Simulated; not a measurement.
A geometry of Sb away from equilibrium: step 17 of the relaxation of a generated cell, Sb built in the AFLOW prototype A_tI8_139_h (as in C). These are PBEsol (plane waves to 420 eV, PAW, scalar-relativistic) values and carry that method's errors. Γ-centred k-mesh 9×9×9 on the run's cell (coarser than for final values), Fermi–Dirac smearing 0.05 eV.

```
CELL_PARAMETERS angstrom
     -3.07074     3.07074     2.92926
      3.07074    -3.07074     2.92926
      3.07074     3.07074    -2.92926
ATOMIC_POSITIONS crystal
  Sb 0.25000 0.25000 0.50000
  Sb 0.75000 0.25000 0.00000
  Sb 0.25000 0.75000 0.00000
  Sb 0.75000 0.75000 0.50000
```

Which atoms carry the largest force, and which way does it point?

No atom: all forces are below 0.005 eV/Å; only the cell is out of equilibrium.

What is the pressure?

+2.8 GPa, compression positive.

How much energy per atom can still be gained by relaxing?

0.03 eV/atom; the path ends in Pm-3m (No. 221) (AFLOW prototype A_cP1_221_a (A_h)).

The run was done without spin polarisation. The relaxed cell is a metal, so its odd number of electrons does not by itself point to magnetism.

The run could not lose the symmetry of its start, so the end can be a saddle point.

The end of the path is a generated cell of Sb: the first start was made by placing the elements on the sites of a structure type, and the end was not matched to a known phase here, so it may be hypothetical. Known forms of Sb include space group No. 166.
